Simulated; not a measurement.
Here is the system:

Starting cell, HfO₂ (tetragonal-ZrO2 type, space group P4_2/nmc):

```xyz
12
Lattice="3.6048 0.0000 0.0000 0.0000 3.6048 0.0000 0.0000 0.0000 10.5300" Properties=species:S:1:pos:R:3 pbc="T T T"
Hf     0.0000     0.0000     0.0000
Hf     0.0000     0.0000     5.2650
Hf     1.8024     1.8024     2.6325
Hf     1.8024     1.8024     7.8975
O      0.0000     1.8024     1.0174
O      0.0000     1.8024     6.2824
O      0.0000     1.8024     3.6499
O      0.0000     1.8024     8.9149
O      1.8024     0.0000     1.6151
O      1.8024     0.0000     6.8801
O      1.8024     0.0000     4.2476
O      1.8024     0.0000     9.5126
```

A phonon eigenvector at Z = (0.0, 0.0, 0.5) is frozen into this cell: atom i moves by Q times the vector below, so Q is the largest atomic displacement, in Å. The cell is held. It is one choice among 2 degenerate patterns. (q is in reciprocal vectors of the primitive cell; the cell shown is doubled to hold the pattern.)

```tsv
atom	x	y	z
Hf1	0.000	-0.031	0.000
Hf2	0.000	0.031	0.000
Hf3	0.000	0.031	0.000
Hf4	0.000	-0.031	0.000
O5	0.000	0.069	0.000
O6	0.000	-0.069	0.000
O7	0.000	-1.000	0.000
O8	0.000	1.000	0.000
O9	0.000	-0.069	0.000
O10	0.000	0.069	0.000
O11	0.000	-1.000	0.000
O12	0.000	1.000	0.000
```

Computed with PBE (plane waves to 420 eV, PAW, scalar-relativistic). k mesh 9×9×3 (Γ-centred), Fermi-Dirac smearing 0.05 eV. The energy includes the smearing's −TS. HfO2 is run without spin polarisation. HfO2 was relaxed with its symmetry unable to fall. Spin-orbit coupling is left out, though Hf is heavy. The PAW data are the program's earlier set. This is a high-temperature form of HfO2. The zero of ΔE is the undisplaced structure.

The scan covers Q from -0.110 to 0.110 Å in 13 points.

**Question.** Which space group does the distorted structure have?

**Answer.** Pnma (No. 62), lowered from P4_2/nmc.

**Question.** What is the energy change at Q = 0.110 Å?

**Answer.** 0.4 meV/cell.

**Question.** What harmonic wavenumber does the curvature at Q = 0 give?

**Answer.** 22i cm⁻¹.

(A displaced cell: forces are minus the slopes of the energy, force constants its curvatures, and phonons follow from these.)
